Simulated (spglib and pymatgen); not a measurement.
A powder of BiTeBr is trigonal.

Simulated powder pattern, Co Kα, λ = 1.79026 Å (kinematic, ideal powder, no thermal factors, no anomalous dispersion; the 18 strongest lines at most, above 1 %, up to 2θ = 90°):

```
2θ (°)  I/Imax (%)
------  ----------
15.11           45
27.75           10
31.75          100
41.70           61
46.46          5.1
49.09           34
51.66           13
54.99           18
59.65           18
63.46          5.0
66.33           16
69.90          9.7
70.63          2.6
76.78          7.3
80.79           16
84.17           15
86.77           17
88.82          7.2
```

Index the lines and give the lattice centring and cell parameters.

Centring P, a = 4.310 Å, b = 4.310 Å, c = 6.808 Å, α = 90.00°, β = 90.00°, γ = 120.00°. Lines: 15.11° (0001), 27.75° (1 0 -1 0), 31.75° (0 1 -1 1)+(1 0 -1 1), 41.70° (1 0 -1 2)+(0 1 -1 2), 46.46° (0003), 49.09° (1 1 -2 0), 51.66° (1 1 -2 1), 54.99° (1 0 -1 3)+(0 1 -1 3), 59.65° (2 0 -2 1)+(0 2 -2 1), 63.46° (0004), 66.33° (0 2 -2 2)+(2 0 -2 2), 69.90° (1 1 -2 3), 70.63° (0 1 -1 4)+(1 0 -1 4), 76.78° (0 2 -2 3)+(2 0 -2 3), 80.79° (1 2 -3 1)+(2 1 -3 1), 84.17° (1 1 -2 4), 86.77° (2 1 -3 2)+(1 2 -3 2), 88.82° (0 1 -1 5)+(1 0 -1 5). The structure behind the pattern has space group P3m1 (No. 156); the lines alone need not fix it.

Coordinates from mp-33723 of the Materials Project (computed, not measured). By spglib and pymatgen, symprec 0.01 Å.
